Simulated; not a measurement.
Li2S:
```xyz
3
Lattice="0.0000 2.8527 2.8527 2.8527 0.0000 2.8527 2.8527 2.8527 0.0000" Properties=species:S:1:pos:R:3 pbc="T T T"
Li     4.2790     4.2790     4.2790
Li     1.4263     1.4263     1.4263
S      0.0000     0.0000     0.0000
```

Relaxed with PBE. Special points in fractions of this cell's reciprocal vectors: Γ (0.000, 0.000, 0.000); X (0.500, 0.000, 0.500); U (0.625, 0.250, 0.625); K (0.375, 0.375, 0.750); L (0.500, 0.500, 0.500); W (0.500, 0.250, 0.750).

Q: List the band energies nearest the valence-band maximum at these points for PBE in a plane-wave PAW code.

A: In eV from the valence-band maximum; about four levels below and three above (degenerate sets whole), none deeper than 8.9 eV; points with the same levels are listed once.

| k | below | above |
|---|---|---|
| Γ | 0.00 0.00 0.00 | 4.25 6.22 6.22 6.22 |
| X | -2.16 -1.41 -1.41 | 3.39 7.05 11.07 11.07 |
| U | -2.06 -1.96 -1.14 | 4.59 8.00 9.45 |
| L | -2.86 -0.50 -0.50 | 6.07 6.56 6.56 |
| W | -1.82 -1.82 -1.74 | 5.47 7.27 8.84 8.84 |

Space group Fm-3m (anti-fluorite). The PBE relaxation kept the symmetry of its start.

Potentials: the later of the program's two PAW sets.
